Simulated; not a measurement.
NaSbF6:
```
NaSbF6
1.0
    0.00000     4.15744     4.15744
    4.15744     0.00000     4.15744
    4.15744     4.15744     0.00000
Na Sb F
1 1 6
Direct
  0.50000   0.50000   0.50000
  0.00000   0.00000   0.00000
  0.77257   0.77257   0.22743
  0.22743   0.22743   0.77257
  0.22743   0.77257   0.77257
  0.77257   0.22743   0.22743
  0.77257   0.22743   0.77257
  0.22743   0.77257   0.22743
```

Relaxed with r²SCAN. Special points in fractions of this cell's reciprocal vectors: Γ (0.000, 0.000, 0.000); X (0.500, 0.000, 0.500); U (0.625, 0.250, 0.625); K (0.375, 0.375, 0.750); L (0.500, 0.500, 0.500); W (0.500, 0.250, 0.750).

Problem. List the band energies nearest the valence-band maximum at these points for DFT-r²SCAN with PAW potentials.

Solution. In eV from the valence-band maximum; about four levels below and three above (degenerate sets whole), none deeper than 8.9 eV; points with the same levels are listed once.

```csv
k,below,above
Γ,-0.62 -0.62 -0.62 0.00 0.00 0.00,6.26 10.60 12.39 12.39 12.39
X,-0.65 -0.65 -0.30 -0.30 0.00,7.24 11.01 12.21 12.21
U,-0.61 -0.27 -0.23 -0.07,7.26 11.20 11.29
L,-0.52 -0.15 -0.15 -0.11,7.11 10.44 11.74
W,-0.70 -0.70 -0.70 -0.30 -0.14 -0.14,7.29 11.38 11.38
```

Space group Fm-3m. The first step of the workflow began from a Materials Project structure, measured or hypothetical; the Crystallography Open Database files this formula in space group No. 225, but the cells were not matched. Whether it is the stable phase at ambient conditions was not checked. The cell was relaxed with r²SCAN under the symmetry of its start; whether a distortion lowers the energy is not shown. Spin–orbit coupling is left out wherever it is not named.

Potentials: the later of the program's two PAW sets.
